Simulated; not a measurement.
Data:

CeO₂:
```
CELL_PARAMETERS angstrom
      5.02549     0.00000     0.00000
      0.00000     5.02549     0.00000
      0.00000     0.00000     3.59172
ATOMIC_POSITIONS crystal
  Ce 0.50000 0.50000 0.50000
  Ce 0.00000 0.00000 0.00000
  O  0.81294 0.18706 0.50000
  O  0.18706 0.81294 0.50000
  O  0.31294 0.31294 0.00000
  O  0.68706 0.68706 0.00000
```

This is the LDA-relaxed structure.

Task: All from LDA (plane waves, PAW), unless another level is named. Give the highest zone-centre frequency (without LO–TO term).

Result: 81.0 meV.

Task: Next, the bulk modulus (Birch–Murnaghan fit)?

Result: 140 GPa.

Space group P4_2/mnm (rutile). The workflow started from a Materials Project entry (that database holds measured and hypothetical structures alike); the Crystallography Open Database copy checked does not list it. It is not the phase usual at ambient conditions (space group No. 225). The cell was relaxed with LDA under the symmetry of its start; phonons on a q-mesh show weakly imaginary modes. No spin polarisation was allowed. The 4f shell is in the valence. No Hubbard U is applied. Scalar-relativistic: spin–orbit coupling is off unless named, which matters more the heavier the elements.

Potentials: the later of the program's two PAW sets.
